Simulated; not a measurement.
## CsTlH₄ and its competing phases

Level of theory: DFT PBE, scalar-relativistic, plane waves, PAW. All cells share a 420 eV cutoff and Γ-centred k meshes spaced at most about 0.3 Å⁻¹ (about 0.25 or finer for metals, 2π included). No spin polarisation.

Energies over the elements count from the elements' standard structures at the same level (H₂ as a molecule), with no fitted energy shifts.

Temperature and zero-point effects are left out. Spin–orbit coupling, which can matter for Tl, is left out. With hydrogen, zero-point motion can shift formation energies by some tens of meV/atom.

The competitors are the elements and 1 reference phase of this chemical system (from databases or known types: CsH), relaxed at the same level; other known phases may be missing.

The candidate was reached from: ordered mixture on the cation sites of fluorite.

```cif
data_structure
_symmetry_space_group_name_H-M 'P4/mmm'
_symmetry_Int_Tables_number 123
_cell_length_a 3.8274
_cell_length_b 3.8274
_cell_length_c 6.7625
_cell_angle_alpha 90.000
_cell_angle_beta 90.000
_cell_angle_gamma 90.000
_cell_volume 99.06
loop_
_atom_site_label
_atom_site_type_symbol
_atom_site_symmetry_multiplicity
_atom_site_Wyckoff_symbol
_atom_site_fract_x
_atom_site_fract_y
_atom_site_fract_z
_atom_site_occupancy
Cs1 Cs 1 d 0.50000 0.50000 0.50000 1
Tl1 Tl 1 a 0.00000 0.00000 0.00000 1
H1 H 4 i 0.50000 0.00000 0.17571 1
```

**Question.** Where does it stand against these competitors?

**Answer.** Not stable. Its formation energy is 0.530 eV/atom. The lowest competing mixture at this composition is this:

```tsv
phase	space group	source	share of atoms	ΔE_f (eV/atom)
Tl	-	element	0.1667	-0.0014
H₂ gas	-	element	0.5000	0.000
CsH	Fm-3m (No. 225)	textbook type	0.3333	-0.161
```

The lowest database cell of Tl (-0.0014) lies slightly below the reference, hence the non-zero entry.

The mixture lies at -0.054 eV/atom, and the candidate lies 0.58 eV/atom above it. The candidate matches no cell in the subsets of the Crystallography Open Database and the Materials Project at hand. Such a cell could exist only far from equilibrium.
